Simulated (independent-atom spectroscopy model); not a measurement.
**X-ray reflectivity of MoSe₂ / GaN**

Simulated: specular X-ray reflectivity by Parratt recursion with Névot-Croce roughness and Henke factors; no beam divergence or background; θ is the grazing angle of incidence, not 2θ. Photon energy 8047.8 eV; layers from the top.

```tsv
layer	density (g/cm³)	thickness (nm)	roughness of its top (nm)
MoSe₂	5.95	1.85	0.62
GaN	6.15	substrate	0.62
```

(θ (°), log₁₀ R): (0.100, -0.01), (0.150, -0.02), (0.200, -0.02), (0.250, -0.03), (0.300, -0.05), (0.350, -0.52), (0.400, -1.11), (0.450, -1.48), (0.500, -1.76), (0.550, -2.01), (0.600, -2.22), (0.650, -2.42), (0.700, -2.60), (0.750, -2.76), (0.800, -2.92), (0.850, -3.07), (0.900, -3.21), (0.950, -3.35), (1.000, -3.48), (1.050, -3.60), (1.100, -3.73), (1.150, -3.84), (1.200, -3.96), (1.250, -4.07), (1.300, -4.18), (1.350, -4.28), (1.400, -4.39), (1.450, -4.49), (1.500, -4.60), (1.550, -4.70), (1.600, -4.80), (1.650, -4.90), (1.700, -5.00), (1.750, -5.10), (1.800, -5.21), (1.850, -5.31), (1.900, -5.41), (1.950, -5.52), (2.000, -5.63), (2.050, -5.73), (2.100, -5.84), (2.150, -5.95), (2.200, -6.07), (2.250, -6.18), (2.300, -6.30), (2.350, -6.41), (2.400, -6.53), (2.450, -6.65), (2.500, -6.78), (2.550, -6.90), (2.600, -7.03), (2.650, -7.16), (2.700, -7.29), (2.750, -7.42), (2.800, -7.55), (2.850, -7.68), (2.900, -7.82), (2.950, -7.96), (3.000, -8.09), (3.050, -8.23)

The reflectivity stays below one half from 0.35° on. Away from its ends the grid shows no minima deeper than 0.02 in log₁₀ R, and log₁₀ R is -8.2 at 3.05°.
